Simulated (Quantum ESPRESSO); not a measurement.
Field gradients of MgS from the PAW reconstruction of the field gradient on a scalar-relativistic PBE ground state (a modified build of Quantum ESPRESSO, JTH datasets). The input of pw.x:

```
&CONTROL
  calculation = 'scf'
  prefix = 'x'
  pseudo_dir = './pseudo'
  outdir = './out'
  tprnfor = .true.
/
&SYSTEM
  ibrav = 0
  nat = 4
  ntyp = 2
  ecutwfc = 40
  ecutrho = 160
  occupations = 'fixed'
  nbnd = 20
/
&ELECTRONS
  conv_thr = 1e-11
/
ATOMIC_SPECIES
Mg 24.305 Mg.GGA_PBE-JTH.UPF
S 32.060 S.GGA_PBE-JTH.UPF
CELL_PARAMETERS angstrom
    4.034619820466     0.000000000000     0.000000000000
   -2.017309910233     3.494083259135     0.000000000000
    0.000000000000     0.000000000000     6.432290000000
ATOMIC_POSITIONS crystal
Mg     0.666667000000     0.333333000000     0.495750000000
Mg     0.333333666667     0.666666333333     0.995750000000
S      0.333333666667     0.666666333333     0.373021374907
S      0.666667000000     0.333333000000     0.873021374907
K_POINTS automatic
6 6 4 0 0 0
```
The cell was made here from a computed Materials Project entry: S3 and its equivalents moved by 0.04 Å along (0.00, 0.00, -1.00), space group kept. The parent is MgS in P6₃mc; whether this form has been observed was not checked. Stability against distortions was not tested.

Vzz is the sum of three terms, each taken along its main axis: the smooth valence density, the ions (nucleus and frozen core) with the augmentation charges of all other spheres, and the all-electron minus smooth density in the atom's own sphere. The split hangs on the datasets.  Cores are frozen. Against all-electron runs on small test molecules, this scheme's |Vzz| missed by −3 % on S.

| site | smooth valence density | ions and other spheres | own sphere | Vzz (a.u.) |
|---|---|---|---|---|
| S (atoms 3, 4) | -0.009 | 0.007 | … | … |

Question: Complete the blanks.

Answer: 
- S (atoms 3, 4), own sphere: -0.026
- S (atoms 3, 4), Vzz (a.u.): -0.028
